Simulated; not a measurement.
## Pt3IO, settings compared

The input file (plane waves):

```yaml
crystal:
  lattice:
    - [3.160847, 5.474746, 0.0]
    - [-3.160847, 5.474746, 0.0]
    - [0.0, 0.0, 5.625716]
  atoms:
    - { symbol: Pt, position: [0.16078, 0.16078, 0.25] }
    - { symbol: Pt, position: [0.83922, 0.32156, 0.75] }
    - { symbol: Pt, position: [0.67844, 0.16078, 0.25] }
    - { symbol: Pt, position: [0.83922, 0.83922, 0.75] }
    - { symbol: Pt, position: [0.16078, 0.67844, 0.25] }
    - { symbol: Pt, position: [0.32156, 0.83922, 0.75] }
    - { symbol: I, position: [0.66667, 0.66666, 0.25] }
    - { symbol: I, position: [0.33333, 0.33334, 0.75] }
    - { symbol: O, position: [0.0, 0.0, 0.0] }
    - { symbol: O, position: [0.0, 0.0, 0.5] }
  symmetry: { tolerance: 0.0003 }
kpoints:
  mp_grid: { grid: [4, 4, 3], shift: [0, 0, 0] }
magnetization:
  spin_polarized: false
scf:
  occupations: { method: gaussian, width: 0.0144 }
hamiltonian:
  pseudopotentials: { kind: paw }
  xc: pbe
basis:
  ecutwfc: 420
output:
  forces: true
  stress: true
  eigenvalues: true
  write_density: true
  write_potential: true
  elf: true
  volumetric_format: npy
```

Launch command:

```bash
dft run input.yaml --threads 1 --pin off --max-ram 2560MiB --backend cpu --events-out ev --progress --plain --runs-dir out
```

Origin of the cell: a known structure type with other elements, at an estimated volume, so it need not be a known compound.

Output of this run (shortened):

```
Warning: the atoms were moved onto the symmetric positions of the space group found under crystal.symmetry.tolerance 3.0e-4 (fractional; no operation is sought that the atoms, as they stand i […]
Pseudopotentials: kind: paw
Pseudopotential: Pt, paw, valence charge 18, recommended cutoff 420 eV (normal), Pt.paw
Pseudopotential: I, paw, valence charge 17, recommended cutoff 420 eV (normal), I.paw
Pseudopotential: O, paw, valence charge 6, recommended cutoff 420 eV (normal), O.paw
Functional definition: PBE
  exchange = pbe_x(kappa = kappa, mu = beta*pi^2/3)
  correlation = pbe_c(beta = beta)
Crystal: 10 atoms, lattice volume = 194.704 Å³
Basis set: ecut = 420 eV, 3823 PW (Γ), exchange–correlation on 90×90×80 points (8 copies of the dense FFT grid, shifted against one another)
Bands: 93, of which v1, the nominal top of the filled ones, is band 77 counted from 1 (76 counted from 0)
Symmetry: 24 space group operations
[… 8 lines left out …]
Initial density: superposition of atomic densities (neutral atoms: chi_scale 0, normalization atom), corrected by the library's trained network
Functional: x = pbe(κ = 0.804, μ = 0.219515), c = pbe(β = 0.066725)
SCF iter   1: F=—  HF=-91284.346637 eV  Δρ=1.04e-2  dr2=2.56e-1  defer=3
SCF iter   2: F=—  HF=-91284.323642 eV  Δρ=5.27e-3  dr2=7.91e-2  defer=67
SCF iter   3: F=—  HF=-91284.312548 eV  Δρ=7.05e-4  dr2=1.07e-3  defer=77
SCF iter   4: F=—  HF=-91284.312366 eV  Δρ=1.50e-4  dr2=5.55e-5  defer=77
SCF iter   5: F=—  HF=-91284.312037 eV  Δρ=4.70e-5  dr2=4.83e-6  defer=77
SCF iter   6: F=—  HF=-91284.312038 eV  Δρ=1.40e-5  dr2=4.72e-7  defer=77
SCF iter   7: F=-91284.312038 eV  HF=-91284.312038 eV  Δρ=3.88e-6  dr2=3.04e-8
SCF 1 converged in 7 iterations: F = -91284.312038 eV  dr2 = 3.04e-8
SCF converged after 7 iterations
Free energy (F): -91284.312038 eV
Harris-Foulkes:  -91284.312038 eV  (|F-HF|=4.98e-9)
Internal energy: -91284.312038 eV  (E = F + TS)
E sigma→0 (E₀):  -91284.312038 eV
Fermi energy:    13.842202 eV
--- Per-component energies (eV) ---
  E_band       = -2169.792769
  E_kinetic    = 4536.269333
  E_local      = -15952.490970  (includes V_loc(G=0)·N_el)
  E_nonlocal   = 1125.850209
  E_hartree    = 6491.023306
  E_xc         = -1957.043169
  E_vxc        = -2238.696166  (∫ρ·V_xc dr)
  E_paw        = -66666.953318  (= ΣΔE_a)
  E_vpaw       = -2622.785555  (= ΣTr[D̂ρ^β])
  E_aug_tail   = 0.005757  (compensation charges beyond the density's cutoff)
  E_ewald      = -18860.973185
  E_smearing   = -0.000000  (= −TS)
  Σ components = -91284.312038   (vs F -91284.312038, Δ=0.00e0)
--- Forces (eV/Å), atoms counted from 1 ---
  atom   1  Pt     0.000000     1.737287     0.000000
  atom   2  Pt    -1.504535     0.868643     0.000000
  atom   3  Pt    -1.504535    -0.868643     0.000000
  atom   4  Pt    -0.000000    -1.737287     0.000000
  atom   5  Pt     1.504535    -0.868643     0.000000
  atom   6  Pt     1.504535     0.868643     0.000000
  atom   7  I     -0.000000     0.000000     0.000000
  atom   8  I      0.000000    -0.000000     0.000000
  atom   9  O      0.000000     0.000000    -0.000000
  atom  10  O     -0.000000     0.000000     0.000000
  max |Σ_I F_I| component: 1.11e-15 eV/Å
--- Stress (GPa, compression-positive) ---
       -7.683574       0.000000       0.000000
        0.000000      -7.683574       0.000000
        0.000000       0.000000      -7.416173
  P = ⅓ Tr σ = -7.5944 GPa (-75.944 kbar)
```

The same input was run again with these changes:

1. `scf.occupations.method` gaussian → cold; `scf.occupations.width` 0.0144 → 0.001
2. `crystal.lattice` scaled; `scf.max_iter` default → 60

| run | end | SCF iterations | P (GPa) | max force component (eV/Å) | moment (μB) | ΔE(σ→0) (meV/atom) |
| --- | --- | --- | --- | --- | --- | --- |
| base | converged | 7 | -7.59 | 1.737 | – | 0 |
| 1 | converged | 7 | -7.59 | 1.737 | – | 0.00 |
| 2 | converged | 34 | -0.68 | 0.385 | – | – |

Energies are compared only where functional, datasets, charge and starting cell are the same.

Not properties of the system: run 2 (a lattice typed in bohr).

Caveats of the base run: no moments, though an odd count or open d shells may carry them; no spin-orbit coupling, though heavy elements are present; the k mesh is coarse if the cell is a metal.

The base run took 9.5 s on 1 thread of Arm Neoverse V2 (shared host), peak memory 0.49 GiB, from the program's own first density.
